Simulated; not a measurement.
## Phonons of CmPd₃ in the AuCu3-type structure

The computed numbers are results of PBEsol, scalar-relativistic (collinear spin) in a plane-wave PAW code at 420 eV, Gaussian smearing of 0.15 eV. The datasets are the program's generated set soft_2.

```
Cm Pd
1.0
     4.08734    0.00000    0.00000
     0.00000    4.08734    0.00000
     0.00000    0.00000    4.08734
Cm Pd
1 3
Direct
  0.00000 0.00000 0.00000
  0.00000 0.50000 0.50000
  0.50000 0.50000 0.00000
  0.50000 0.00000 0.50000
```

The start was a prototype's sites filled with these elements; the Crystallography Open Database holds the compound in this structure.

Moments typed, the run going on from the state of an earlier one (μB, in the order of the atoms): 7.25, 0.0, 0.0, 0.0.

The spin moment ends at 6.98 μB for each cell as shown.

Force constants come from finite displacements in a 2×2×2 supercell (the unit cell's 8×8×8 k-mesh, folded to it); the long-range dipole term is not included. Masses typed (u): Cm 247.0. Points in reciprocal vectors of this cell: Γ = (0.000, 0.000, 0.000), X = (0.000, 0.500, 0.000), M = (0.500, 0.500, 0.000), R = (0.500, 0.500, 0.500).

Frequencies at the named points (cm⁻¹, imaginary ones negative):
```tsv
point	ω (cm⁻¹)
Γ	0 0 0 101 101 101 132 132 132 166 166 166
X	71 71 93 93 113 126 127 140 140 142 147 147
M	80 82 82 92 101 117 127 127 147 148 148 158
R	66 66 66 77 77 102 102 102 170 170 170 170
```

Q: Is the structure dynamically stable along this path, and where does the spectrum end?

A: Yes: no branch is imaginary beyond numerical noise. The highest frequency is 170 cm⁻¹, at R. Points that don't fit the supercell are interpolated.

Q: What does the harmonic approximation give for the vibrational free energy, entropy and heat capacity?

A: Zero-point energy 21.5 meV/atom.
```json
{"T (K)": "100", "F_vib (meV/atom)": "15.0", "S (J/K per mole of atoms)": "16.3", "C_V (J/K per mole of atoms)": "19.7"}
{"T (K)": "200", "F_vib (meV/atom)": "-10.4", "S (J/K per mole of atoms)": "31.5", "C_V (J/K per mole of atoms)": "23.5"}
{"T (K)": "300", "F_vib (meV/atom)": "-48.4", "S (J/K per mole of atoms)": "41.2", "C_V (J/K per mole of atoms)": "24.3"}
{"T (K)": "400", "F_vib (meV/atom)": "-94.9", "S (J/K per mole of atoms)": "48.2", "C_V (J/K per mole of atoms)": "24.6"}
{"T (K)": "500", "F_vib (meV/atom)": "-147.9", "S (J/K per mole of atoms)": "53.7", "C_V (J/K per mole of atoms)": "24.7"}
{"T (K)": "600", "F_vib (meV/atom)": "-206.0", "S (J/K per mole of atoms)": "58.2", "C_V (J/K per mole of atoms)": "24.8"}
{"T (K)": "700", "F_vib (meV/atom)": "-268.4", "S (J/K per mole of atoms)": "62.1", "C_V (J/K per mole of atoms)": "24.8"}
{"T (K)": "800", "F_vib (meV/atom)": "-334.4", "S (J/K per mole of atoms)": "65.4", "C_V (J/K per mole of atoms)": "24.8"}
{"T (K)": "900", "F_vib (meV/atom)": "-403.7", "S (J/K per mole of atoms)": "68.3", "C_V (J/K per mole of atoms)": "24.9"}
{"T (K)": "1000", "F_vib (meV/atom)": "-475.9", "S (J/K per mole of atoms)": "70.9", "C_V (J/K per mole of atoms)": "24.9"}
```

The highest mode, 170 cm⁻¹, is worth 240 K. At 300 K the heat capacity has reached 97 % of the classical limit 3R = 24.9 J/K per mole of atoms, since all modes lie under k_BT.

The crystal is a metal or nearly so; low and unstable modes depend on mesh and smearing.

Run time: 4.8 min on 4 threads of Intel(R) Xeon(R) 6975P-C (Granite Rapids) (shared host), peak memory 6.9 GiB.

Without a U the 5f levels of Cm lie too near the Fermi level, so their share of the states there, and what hangs on it, is overstated. Spin–orbit coupling, which matters for such heavy elements, is left out. Site moments are of spin, integrated over atomic spheres. No antiparallel order was tried.
